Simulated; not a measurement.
Mn3GaN:
```
CELL_PARAMETERS angstrom
      3.72251     0.00000     0.00000
      0.00000     3.72251     0.00000
      0.00000     0.00000     3.72251
ATOMIC_POSITIONS crystal
  Ga 0.00000 0.00000 0.00000
  Mn 0.00000 0.50000 0.50000
  Mn 0.50000 0.00000 0.50000
  Mn 0.50000 0.50000 0.00000
  N  0.50000 0.50000 0.50000
```
The run is spin-polarised; directions of the spins, atom by atom: 0 ↑ ↑ ↑ 0.

Relaxed with PBEsol. Special points in fractions of this cell's reciprocal vectors: Γ (0.000, 0.000, 0.000); X (0.000, 0.500, 0.000); M (0.500, 0.500, 0.000); R (0.500, 0.500, 0.500).

Q: List the band energies nearest the Fermi level at these points for PBEsol in a plane-wave PAW code.

A: In eV from the Fermi level; about four levels below and three above (degenerate sets whole), none deeper than 8.9 eV; points with the same levels are listed once.

| k | below | above |
|---|---|---|
| Γ ↑ | -0.94 -0.94 -0.94 -0.57 -0.57 | 0.78 0.78 0.78 |
| X ↑ | -0.90 -0.90 -0.67 -0.12 | 0.52 0.52 0.78 |
| M ↑ | -0.75 -0.51 -0.50 -0.18 | 1.23 1.23 1.26 |
| R ↑ | -1.74 -1.74 -1.74 -0.56 -0.56 | 0.65 0.65 0.65 |
| Γ ↓ | -2.96 -2.96 -2.96 -2.66 -2.66 | 0.29 0.29 0.46 0.46 0.46 |
| X ↓ | -2.70 -2.70 -2.70 -1.40 -0.61 | 0.05 0.16 0.16 |
| M ↓ | -1.32 -1.32 -1.04 -1.04 -0.06 | 0.02 0.29 1.05 |
| R ↓ | -1.31 -1.31 -1.31 -1.01 -1.01 -1.01 | 0.99 0.99 1.49 1.49 1.49 |

Space group Pm-3m (anti-perovskite). The workflow started from an entry of the Crystallography Open Database (COD). Whether it is the stable phase at ambient conditions was not checked. Symmetry was held in the PBEsol relaxation; its stability against distortions is not shown here. The final state is ferromagnetic, chosen from 4 collinear starts compared on coarse meshes (ties went to the first, and starts can fall back to one state), not a proven ground state. Real Mn3GaN orders as a noncollinear triangular antiferromagnet at low temperature, which was not tried, so these are the bands of a hypothetical ferromagnetic state. No Hubbard U is applied. Scalar-relativistic: spin–orbit coupling is off unless named, which matters more the heavier the elements.

Potentials: the later of the program's two PAW sets.
